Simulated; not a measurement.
Sn$_{3}$O$_{4}$ (Pbam), relaxed with r²SCAN (plane waves, PAW): a = 7.694 Å, b = 9.304 Å, c = 3.234 Å, α = β = γ = 90.00°.

```
Item                             Result
-------------------------------  ------
gap (eV)                           1.33
ΔH_f (eV/atom)                    -1.46
electron conductivity mass (mₑ)    0.45
```

### Question
The same phase is relaxed and computed with PBE in the same code. What are the cell and these values now?

### Answer
a = 8.462 Å, b = 8.846 Å, c = 3.284 Å, α = β = γ = 90.00°.

gap (eV): 1.04
ΔH_f (eV/atom): -1.34
electron conductivity mass (mₑ): 0.55

Typed or built starts, not in the databases checked: Sn3O4, Pbam (Sn on 4h, Sn on 2c, O on 4g, O on 4h). All cells were relaxed under the symmetry of their starts (and spin orders); stability against distortions was not tested throughout. Spin–orbit coupling is left out wherever it is not named.

Potentials: the earlier of the program's two PAW sets.

The program is a plane-wave DFT code.

Formation energies count from the lowest solids of the elements computed at the same level, not from gases.
